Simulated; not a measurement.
This cell of Mg$_{2}$Ge (anti-fluorite) is off equilibrium:

```xyz
3
Lattice="0.0000 3.2106 3.2106 3.2106 0.0000 3.2106 3.2106 3.2106 0.0000" Properties=species:S:1:pos:R:3 pbc="T T T"
Ge     0.0000     0.0000     0.0000
Mg     1.5657     1.5657     1.6053
Mg     4.8159     4.8159     4.8159
```

These are PBE (plane waves to 420 eV, PAW, scalar-relativistic) values and carry that method's errors. k mesh 7×7×7 (Γ-centred), Fermi-Dirac smearing 0.05 eV. E stands for the smeared free energy. Stress and pressure are positive under compression. As the smearing reaches across the gap at some points, energies and forces of such displacements shift with the k mesh and the smearing. Mg2Ge was relaxed with its symmetry unable to fall.

### Question
Predict the force on every atom, in eV/Å.

### Answer
```
atom      Fx      Fy      Fz
----  ------  ------  ------
Ge1   -0.092  -0.092  -0.012
Mg2    0.155   0.155   0.012
Mg3   -0.063  -0.063   0.000
```

### Question
In it atom 2 sits (-0.040, -0.040, 0.000) Å away from its relaxed site. What is its energy relative to the relaxed cell?

### Answer
6 meV/cell.

(For displaced atoms, the force is minus the slope of the energy, and its curvature is a force constant, which sets phonon frequencies.)
